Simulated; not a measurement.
An input:

Input:
```yaml
crystal:
  lattice:
    - [0.0, 3.000339975, 3.000339975]
    - [3.000339975, 0.0, 3.000339975]
    - [3.000339975, 3.000339975, 0.0]
  atoms:
    - { symbol: Pb, position: [0.0, 0.0, 0.0] }
    - { symbol: F, position: [0.25, 0.25, 0.25] }
    - { symbol: F, position: [0.75, 0.75, 0.75] }
kpoints:
  mp_grid: { grid: [8, 8, 8] }
  band_path:
    path:
      - [[0.0, 0.0, 0.0], [0.5, 0.0, 0.5], [0.625, 0.25, 0.625]]  # Γ-X-U
      - [[0.375, 0.375, 0.75], [0.0, 0.0, 0.0], [0.5, 0.5, 0.5], [0.5, 0.25, 0.75], [0.5, 0.0, 0.5]]  # K-Γ-L-W-X
      - [VBM, CBM]
    npoints: 18
basis: { xc_grid: 2 }
hamiltonian:
  xc: pbe
  pseudopotentials: { kind: paw }
scf:
  n_extra_bands: 8
  convergence: { dr2_threshold: 0.0000000001 }
  occupations: { method: fixed }
checkpoint: { write: static.run }
output:
  forces: true
  stress: true
  eigenvalues: true
  cutoff_correction: 700 eV
  dos:
    e_range: [-15.0, 12.0]
    de: 0.05
    nscf_kmesh: { grid: [12, 12, 12] }
    projected: { site_lists: { cell: [F, Pb] } }
```

Q: How many symmetry operations and irreducible k-points will the run report?

A: 48 operations, 29 of 512 k-points.

Q: With a cutoff of 420 eV, how many plane waves at Γ?

A: 1067.

It took roughly 14 core-seconds on shared server cores.

Space group Fm-3m (fluorite). Symmetry was held in the PBE relaxation; phonons on a q-mesh show no instability. Spin–orbit coupling is left out wherever it is not named.

Potentials: the later of the program's two PAW sets.

The program is a plane-wave DFT code.
